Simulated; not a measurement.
# ThTi2O6 single point

Input file of the program:

```yaml
crystal:
  lattice:
    - [0.0, 3.793736, 0.0]
    - [4.869692, -1.896868, 0.0]
    - [-1.505953, 1.896868, -6.113553]
  atoms:
    - { symbol: Th, position: [0.0, 0.0, 0.0] }
    - { symbol: Ti, position: [0.8236, 0.2524, 0.6052] }
    - { symbol: Ti, position: [0.1764, 0.7476, 0.3948] }
    - { symbol: O, position: [0.98, 0.645, 0.685] }
    - { symbol: O, position: [0.02, 0.355, 0.315] }
    - { symbol: O, position: [0.66, 0.205, 0.885] }
    - { symbol: O, position: [0.34, 0.795, 0.115] }
    - { symbol: O, position: [0.283, 0.156, 0.59] }
    - { symbol: O, position: [0.717, 0.844, 0.41] }
  symmetry: { tolerance: 0.0003 }
kpoints:
  mp_grid: { grid: [5, 5, 5], shift: [0, 0, 0] }
  band_path:
    path:
      - [0.0, 0.0, 0.0]
      - [0.59883165, -0.29941583, 0.29941583]
      - [0.40116835, -0.70058417, 0.70058417]
      - [0.0, -0.5, 0.5]
      - [0.0, 0.0, 0.0]
      - [0.0, -0.5, 0.0]
      - [0.4676662, -0.7338331, 0.2338331]
      - [0.5323338, -0.2661669, -0.2338331]
      - [0.0, 0.0, -0.5]
      - [0.0, 0.0, 0.0]
      - [0.5, -0.5, 0.0]
    npoints: 6
magnetization:
  spin_polarized: false
scf:
  occupations: { method: fermi_dirac, width: 0.0391 }
  lower_state_search: "off"
  max_iter: 200
hamiltonian:
  pseudopotentials: { kind: paw }
  xc: r2scan
basis:
  ecutwfc: 500
  fft_grid_basis: typed
output:
  forces: true
  stress: true
  eigenvalues: true
  populations: true
  elf: true
  write_potential: true
  volumetric_format: npy
  dos:
    e_range: [-12, 8]
    de: 0.05
    projected: { site_lists: { O: [O], Th: [Th], Ti: [Ti] } }
checkpoint:
  read: saved_state
```

The run starts from an earlier solution of this cell. 

Output (shortened):

```
SCF iter   1: F=-21681.6612 eV  Δρ=1.19e-3  dr2=6.67e-4  dr2_τ=2.27e-3
SCF iter   2: F=-21681.6617 eV  Δρ=5.92e-4  dr2=9.21e-5  dr2_τ=1.76e-4
SCF iter   3: F=-21681.6617 eV  Δρ=2.38e-4  dr2=2.46e-5  dr2_τ=2.73e-5
SCF iter   4: F=-21681.6617 eV  Δρ=5.32e-5  dr2=3.59e-6  dr2_τ=6.24e-7
SCF iter   5: F=-21681.6617 eV  Δρ=2.88e-5  dr2=4.96e-7  dr2_τ=2.61e-7
SCF iter   6: F=-21681.6617 eV  Δρ=9.66e-6  dr2=4.41e-8  dr2_τ=3.64e-8
Free energy (F): -21681.6617 eV
Harris-Foulkes:  -21681.6617 eV  (|F-HF|=8.19e-8)
Internal energy: -21681.6617 eV  (E = F + TS)
E sigma→0 (E₀):  -21681.6617 eV
Fermi energy:    10.3189 eV
--- Forces (eV/Å), atoms counted from 1 ---
  atom   1  Th     0.0000     0.0000     0.0000
  atom   2  Ti     0.1807     0.0000     0.5162
  atom   3  Ti    -0.1807     0.0000    -0.5162
  atom   4  O     -0.0167     0.0000    -0.5681
  atom   5  O      0.0167     0.0000     0.5681
  atom   6  O     -0.3617     0.0000    -0.9837
  atom   7  O      0.3617     0.0000     0.9837
  atom   8  O      0.0027     0.0000    -0.1574
  atom   9  O     -0.0027     0.0000     0.1574
--- Stress (GPa, compression-positive) ---
        4.8132       0.0000       1.2918
        0.0000       5.4262       0.0000
        1.2918       0.0000       8.4015
  P = ⅓ Tr σ = 6.2136 GPa (62.136 kbar)
--- Löwdin populations: 9 sites ---
  site symbol       q [e]
     0     Th     10.7545
     1     Ti     10.5823
     2     Ti     10.5823
     3      O      6.6318
     4      O      6.6318
     5      O      6.5723
     6      O      6.5723
     7      O      6.7200
     8      O      6.7200
  spilling = 0.0032 (of n_electrons = 72.0000)
```

Absolute energies hang on the potentials; compare differences alone.

Origin: a database entry at a rescaled volume.

Time and hardware: the run behind this (9 atoms in its input) took 39 s (wall time) on one thread (processor not recorded). The program was a development build.
